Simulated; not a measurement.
Input file for the unnamed code:

Unnamed-code input:
```yaml
crystal:
  lattice:
    - [0.0, 2.590017378, 2.590017378]
    - [2.590017378, 0.0, 2.590017378]
    - [2.590017378, 2.590017378, 0.0]
  atoms:
    - { symbol: Ca, position: [0.0, 0.0, 0.0] }
    - { symbol: O, position: [0.75, 0.75, 0.75] }
kpoints:
  mp_grid: { grid: [9, 9, 9] }
basis: { xc_grid: 2 }
hamiltonian:
  xc: pbesol
  pseudopotentials: { paw: { folder: ./paw }, kind: paw }
scf:
  occupations: { method: gaussian, width: 0.01 }
relax:
  f_tol: 0.002
  max_steps: 60
  cell: { stress_tol: 0.015 }
output: { eigenvalues: true }
```

Output (shortened):

```
Relaxation: its limit of steps is 60 (relax.max_steps)
Pseudopotentials: kind: paw
Pseudopotential: Ca, paw, valence charge 10
Pseudopotential: O, paw, valence charge 6
Functional definition: PBEsol
Crystal: 2 atoms, lattice volume = 34.749 Å³
Basis set: ecut = 420 eV, 645 PW (Γ), exchange–correlation on 50×50×50 points (8 copies of the dense FFT grid, shifted against one another)
Bands: 12, of which v1, the nominal top of the filled ones, is band 8 counted from 1 (7 counted from 0)
Symmetry: 24 space group operations
Space group: F-43m (ITA 216), of the structure as read, at distance tolerance 3.3e-5 Å
k-points: 35 of 729 (time reversal used)
PAW frozen core: Ca, regenerated for the run's functional, and the local potential with it
PAW frozen core: O, regenerated for the run's functional, and the local potential with it
Initial density: superposition of atomic densities (chi_scale 0.1, normalization cell, long waves kept (reshape's long-wave potential 0.00 eV rms))
Initial wavefunctions: pseudopotential atomic-orbital guess
Eigensolver: davidson
Functional: x = pbesol(κ = 0.804, μ = 0.12345679012345678), c = pbesol(β = 0.046)
SCF iter   1: F=—  HF=-2358.452651 eV  |F-HF|=—  |Δ(HF+E_count)|=         —  Δρ=8.62e-2  dr2=2.60e0  ethr=3.10e-3  ⟨swp⟩=6.9  Hψ=3039  notcnv=0
all-band conjugate gradients solve this SCF's bands
preconditioner: auto → none
SCF iter   2: F=—  HF=-2357.665547 eV  |F-HF|=—  |Δ(HF+E_count)|=   7.87e-1  Δρ=2.27e-2  dr2=2.45e-1  ethr=3.10e-3  ⟨swp⟩=3.0  Hψ=1197  notcnv=0
SCF iter   3: F=—  HF=-2357.652946 eV  |F-HF|=—  |Δ(HF+E_count)|=   1.26e-2  Δρ=9.48e-3  dr2=3.77e-2  ethr=1.53e-3  ⟨swp⟩=2.0  Hψ=508  notcnv=0
SCF iter   4: F=—  HF=-2357.662560 eV  |F-HF|=—  |Δ(HF+E_count)|=   9.61e-3  Δρ=1.08e-3  dr2=5.65e-4  ethr=2.36e-4  ⟨swp⟩=3.0  Hψ=700  notcnv=0
SCF iter   5: F=—  HF=-2357.662792 eV  |F-HF|=—  |Δ(HF+E_count)|=   2.32e-4  Δρ=1.97e-4  dr2=8.85e-6  ethr=3.53e-6  ⟨swp⟩=3.2  Hψ=826  notcnv=0
SCF iter   6: F=—  HF=-2357.662796 eV  |F-HF|=—  |Δ(HF+E_count)|=   3.81e-6  Δρ=3.07e-5  dr2=4.46e-7  ethr=5.53e-8  ⟨swp⟩=2.1  Hψ=699  notcnv=0
SCF iter   7: F=-2357.662796 eV  HF=-2357.662796 eV  |F-HF|=3.73e-9  |Δ(HF+E_count)|=   1.51e-8  Δρ=3.52e-6  dr2=5.38e-9  ethr=6.25e-10  ⟨swp⟩=5.2  Hψ=2094  notcnv=0
SCF 1 converged in 7 iterations: F = -2357.662796 eV  dr2 = 5.38e-9
relax step   1: F+E_penalty+E_count = -2357.66279578 eV  Δ(F+E_penalty+E_count) = +0.000e0 eV  max|allowed force component| = 2.220e-16 eV/Å  Δτ_max = 0.0000 Å  P = -0.039 GPa  Ω = 34.749 Å³  (7 SCF iters, dr2 threshold 1.00e-7 eV, accepted)
density extrapolation: transplant  |δρ|_rms = 4.679e-2 e/Å³  SAD shift = 3.078e-4 e/Å³
Crystal: 2 atoms, lattice volume = 34.734 Å³
Initial density: handed on by an earlier stage of this run
Initial wavefunctions: those handed on with the density
iter 1 solved again at ethr=1.59e-9 eV; its pass at ethr=3.10e-3 eV (dr2=2.55e-7 eV) is discarded
SCF iter   1: F=—  HF=-2357.662825 eV  |F-HF|=—  |Δ(HF+E_count)|=         —  Δρ=2.45e-5  dr2=2.31e-7  ethr=1.59e-9  ⟨swp⟩=2.1  Hψ=3042  notcnv=0
preconditioner: auto → none
SCF iter   2: F=—  HF=-2357.662817 eV  |F-HF|=—  |Δ(HF+E_count)|=   8.35e-6  Δρ=9.94e-6  dr2=3.00e-8  ethr=1.45e-9  ⟨swp⟩=2.0  Hψ=700  notcnv=0
SCF iter   3: F=—  HF=-2357.662817 eV  |F-HF|=—  |Δ(HF+E_count)|=   2.17e-8  Δρ=5.19e-6  dr2=9.07e-9  ethr=1.88e-10  ⟨swp⟩=2.0  Hψ=530  notcnv=0
SCF iter   4: F=—  HF=-2357.662817 eV  |F-HF|=—  |Δ(HF+E_count)|=   3.45e-9  Δρ=5.13e-6  dr2=7.50e-9  ethr=2.37e-11  ⟨swp⟩=4.7  Hψ=1311  notcnv=0
SCF iter   5: F=-2357.662817 eV  HF=-2357.662817 eV  |F-HF|=4.08e-10  |Δ(HF+E_count)|=   1.21e-9  Δρ=1.49e-6  dr2=5.68e-10  ethr=2.37e-11  ⟨swp⟩=2.8  Hψ=1366  notcnv=0
SCF 2 converged in 5 iterations: F = -2357.662817 eV  dr2 = 5.68e-10
relax step   2: F+E_penalty+E_count = -2357.66281695 eV  Δ(F+E_penalty+E_count) = -2.117e-5 eV  max|allowed force component| = 1.110e-16 eV/Å  Δτ_max = 0.0000 Å  P = -0.003 GPa  Ω = 34.734 Å³  energy of the carried Pulay correction = +1.921e-5 eV  (5 SCF iters, dr2 threshold 3.80e-9 eV, accepted)
Crystal: 2 atoms, lattice volume = 34.734 Å³
Initial wavefunctions: pseudopotential atomic-orbital guess (no wavefunctions were taken with the density)
iter 1 solved again at ethr=1.74e-6 eV; its pass at ethr=3.10e-3 eV (dr2=2.78e-4 eV) is discarded
SCF iter   1: F=—  HF=-2357.662772 eV  |F-HF|=—  |Δ(HF+E_count)|=         —  Δρ=1.00e-5  dr2=1.59e-8  ethr=1.74e-6  ⟨swp⟩=2.0  Hψ=4092  notcnv=0
preconditioner: auto → none
SCF iter   2: F=—  HF=-2357.662764 eV  |F-HF|=—  |Δ(HF+E_count)|=   7.96e-6  Δρ=1.10e-5  dr2=3.87e-8  ethr=9.95e-11  ⟨swp⟩=3.0  Hψ=793  notcnv=0
SCF iter   3: F=—  HF=-2357.662764 eV  |F-HF|=—  |Δ(HF+E_count)|=   7.76e-9  Δρ=3.11e-6  dr2=1.65e-9  ethr=9.95e-11  ⟨swp⟩=2.0  Hψ=539  notcnv=0
SCF iter   4: F=—  HF=-2357.662764 eV  |F-HF|=—  |Δ(HF+E_count)|=  4.26e-10  Δρ=6.31e-7  dr2=4.70e-11  ethr=1.03e-11  ⟨swp⟩=2.0  Hψ=620  notcnv=0
SCF iter   5: F=—  HF=-2357.662764 eV  |F-HF|=—  |Δ(HF+E_count)|=  2.96e-11  Δρ=2.09e-7  dr2=1.22e-11  ethr=1.00e-12  ⟨swp⟩=2.0  Hψ=664  notcnv=0
SCF iter   6: F=-2357.662764 eV  HF=-2357.662764 eV  |F-HF|=4.55e-13  |Δ(HF+E_count)|=  1.36e-12  Δρ=5.36e-8  dr2=6.45e-13  ethr=1.00e-12  ⟨swp⟩=4.0  Hψ=1617  notcnv=0
SCF 3 converged in 6 iterations: F = -2357.662764 eV  dr2 = 6.45e-13
relax step   3: F+E_penalty+E_count = -2357.66276359 eV  Δ(F+E_penalty+E_count) = +5.337e-5 eV  max|allowed force component| = 1.064e-16 eV/Å  Δτ_max = 0.0000 Å  P = -0.005 GPa  Ω = 34.734 Å³  stress off target by 4.58e-3 GPa  SCF on the basis re-selected at this cell (its energy is not comparable with the rows above)  (6 SCF iters)
basis re-selected at this cell: Δ(F+E_penalty+E_count) = +5.337e-5 eV, ΔP = -0.002 GPa vs the last step
the relaxation is at rest under the 24 symmetry operations that the run kept from its start: a minimum is not shown …
SCF converged after 6 iterations
Free energy (F): -2357.662764 eV
Harris-Foulkes:  -2357.662764 eV  (|F-HF|=4.55e-13)
Internal energy: -2357.662764 eV  (E = F + TS)
E sigma→0 (E₀):  -2357.662764 eV
Fermi energy:    6.324697 eV
--- Per-component energies (eV) ---
  E_band       = -138.822905
  E_kinetic    = 424.638448
  E_local      = -1111.852527  (includes V_loc(G=0)·N_el)
  E_nonlocal   = 143.828890
  E_hartree    = 385.236384
  E_xc         = -198.804424
  E_vxc        = -250.713465  (∫ρ·V_xc dr)
  E_paw        = -1000.295780  (= ΣΔE_a)
  E_vpaw       = -115.197752  (= ΣTr[D̂ρ^β])
  E_aug_tail   = 0.000732  (compensation charges beyond the density's cutoff)
  E_ewald      = -1000.568568
  E_core_change = 0.154082  (= ΣΔE_core)
  E_smearing   =  0.000000  (= −TS)
  E_closure    = 0.000000  (closes the sum)
  Σ components = -2357.662764   (vs F -2357.662764, Δ=0.00e0)
  [band-id]    e_kinetic+e_local+e_nonlocal+2·e_hartree+e_vxc+e_vpaw+e_augmentation_tail = -138.822907   (vs E_band -138.822905, Δ=-2.33e-6)
--- Forces (eV/Å), atoms counted from 1 ---
  atom   1  Ca     0.00000000     0.00000000     0.00000000
  atom   2  O      0.00000000     0.00000000     0.00000000
  max |Σ_I F_I| component: 6.48e-17 eV/Å
--- Stress (GPa, compression-positive) ---
       -0.004577       0.000000       0.000000
        0.000000      -0.004577       0.000000
        0.000000       0.000000      -0.004577
  P = ⅓ Tr σ = -0.0046 GPa (-0.046 kbar)
  The stress holds the Pulay correction. Without it, at fixed plane waves, as pw.x and ABINIT print it: P = -0.2135 GPa
  The stress includes an estimate of the error left by incomplete SCF convergence (largest component 0.0000 GPa).
--- Band table (eV; the first three rows and the last of 35) ---
  k-point 0: bands = ["-32.1390", "-13.1562", "-13.1562", "-13.1562", "-10.0128", "4.0376", "4.0376", "4.0376", "7.9723", "12.7688", "12.7688", "14.4571"]
  k-point 1: bands = ["-32.1330", "-13.2675", "-13.1632", "-13.1632", "-9.9047", "3.8889", "4.0740", "4.0740", "8.4229", "12.6152", "12.6152", "14.2640"]
  k-point 2: bands = ["-32.1178", "-13.5192", "-13.1808", "-13.1808", "-9.6661", "3.6756", "4.1620", "4.1620", "9.4127", "12.4199", "12.4199", "13.8495"]
  k-point 34: bands = ["-32.0718", "-13.9371", "-13.3947", "-13.3036", "-9.0772", "3.7748", "4.1488", "4.6757", "9.6847", "11.1898", "13.2769", "14.1692"]
  band table: 12 of 12 bands, residual norms ≤ 1.0e-3 eV
--- Relaxed structure (2 steps of the walk, 2 accepted, 1 SCFs on fresh bases) ---
  F+E_penalty+E_count = -2357.66276359 eV   max|allowed force component| = 1.064e-16 eV/Å   (the final SCF, on the basis selected at the relaxed cell)
to start a new deck from the relaxed geometry:
  cell:  # Å, volume = 34.7338 Å³
    - [0.0, 2.5896486254249735, 2.5896486254249735]
    - [2.5896486254249735, 0.0, 2.5896486254249735]
    - [2.5896486254249735, 2.5896486254249735, 0.0]
  atoms:
    - { symbol: Ca, position: [0.0, 0.0, 0.0] }
    - { symbol: O, position: [0.7499999999999999, 0.7499999999999999, 0.7499999999999999] }
```

Cost: very roughly 6 core-seconds on shared cores.

The start of the workflow was typed in or built on a structure type; neither database checked (COD, Materials Project) lists it. It is not the phase usual at ambient conditions (space group No. 225). The PBEsol relaxation kept the symmetry of its start; its stability against distortions is not shown here.

Potentials: the earlier of the program's two PAW sets. The files were generated under PBE; for other functionals the program regenerates the frozen cores, and for LDA and PBEsol the local potential too.

The unnamed code is a plane-wave DFT program.
